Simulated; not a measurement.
## How much do the gradients of SrLiSbS₃ depend on the method?

Cell: a refined structure from the COD, ions relaxed with PBE at fixed cell.

Space group P2_1/c (No. 14); a = 5.9300, b = 12.3260, c = 7.9410 Å, β = 90.31°.

```csv
site,Wyckoff,site symmetry,x,y,z
Li,4e,1,0.2380,0.7305,0.3547
Sr,4e,1,0.7540,0.5756,0.1493
Sb,4e,1,0.7321,0.9070,0.1465
S13,4e,1,0.3212,0.8795,0.1332
S17,4e,1,0.8137,0.7682,0.3676
S21,4e,1,0.7423,0.0676,0.3442
```

One atom of each set is listed.

First run. Method: Kohn–Sham DFT, PBE, plane waves and PAW, scalar-relativistic, 420 eV cutoff, Γ-centred 5×3×4 k-points, Fermi–Dirac smearing 0.02 eV.

```json
{"site": "Li", "V_zz (10²¹ V/m²)": "-0.084", "η": "0.85"}
{"site": "Sr", "V_zz (10²¹ V/m²)": "-2.84", "η": "0.57"}
{"site": "Sb", "V_zz (10²¹ V/m²)": "-19.45", "η": "0.36"}
{"site": "S13", "V_zz (10²¹ V/m²)": "13.85", "η": "0.10"}
{"site": "S17", "V_zz (10²¹ V/m²)": "13.64", "η": "0.05"}
{"site": "S21", "V_zz (10²¹ V/m²)": "11.98", "η": "0.05"}
```

Second run. The same atoms and settings, except that the functional is r2SCAN and the cutoff is 500 eV.

Task: Given the first result, estimate the second.

Result: 

| site | V_zz | η | change of V_zz |
| --- | --- | --- | --- |
| Li | -0.078 | 0.84 | +0.01 |
| Sr | -2.97 | 0.54 | -0.13 |
| Sb | -21.7 | 0.35 | -2.22 |
| S13 | 14.21 | 0.08 | +0.36 |
| S17 | 13.91 | 0.06 | +0.27 |
| S21 | 12.27 | 0.05 | +0.29 |

The largest change of V_zz is on Sb, from -19.45 to -21.7. In per cent, |V_zz| changes by +5 on Sr, +11 on Sb, +2 to +3 on S (all sites that start above 0.5).

Without spin–orbit coupling (the program notes it for Sb and Sr) the gradients can shift by some per cent, and by up to a factor of two, as the program warns. With these PAW files V_zz is typically within 2 to 3 % of all-electron values, but misses above 10 % occur on Li, Sb.
For the second run: The largest force is 0.3 eV/Å, so the atoms aren't at the calculated equilibrium and relaxing them would move these values.

Timing: of two timed runs behind this (inputs of 24 atoms), the shorter took 5.6 min of wall time and the longer 7.2 min, on one thread of Arm Neoverse V1. Launch command: `dft run input.yaml --threads 1 --pin off --max-ram 3072MiB --backend cpu --events-out ev --progress --plain --runs-dir out`. The hosts were shared, so the times are rough. The program was a development build.
